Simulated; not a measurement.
MgGa2O4:
```
MgGa2O4
1.0
    0.00000     4.16981     4.16981
    4.16981     0.00000     4.16981
    4.16981     4.16981     0.00000
Ga Mg O
4 2 8
Cartesian
  5.21226   5.21226   5.21226
  5.21226   3.12736   3.12736
  3.12736   5.21226   3.12736
  3.12736   3.12736   5.21226
  2.08490   2.08490   2.08490
  0.00000   0.00000   0.00000
  7.20301   7.20301   7.20301
  7.20301   5.30642   5.30642
  5.30642   7.20301   5.30642
  5.30642   5.30642   7.20301
  3.22151   3.22151   3.22151
  3.22151   5.11810   5.11810
  5.11810   3.22151   5.11810
  5.11810   5.11810   3.22151
```

Relaxed with r²SCAN.

**Question.** Give the Bader charges and basin volumes of the independent atoms, r²SCAN in a plane-wave PAW code.

**Answer.** 

```json
[
 {"atom": "Ga1", "Bader charge (e)": "+1.99", "Bader volume (Å³)": "7.0"},
 {"atom": "Mg5", "Bader charge (e)": "+1.75", "Bader volume (Å³)": "5.2"},
 {"atom": "O7", "Bader charge (e)": "-1.43", "Bader volume (Å³)": "13.3"}
]
```

Space group Fd-3m (spinel). Symmetry was held in the r²SCAN relaxation.

Potentials: the later of the program's two PAW sets.
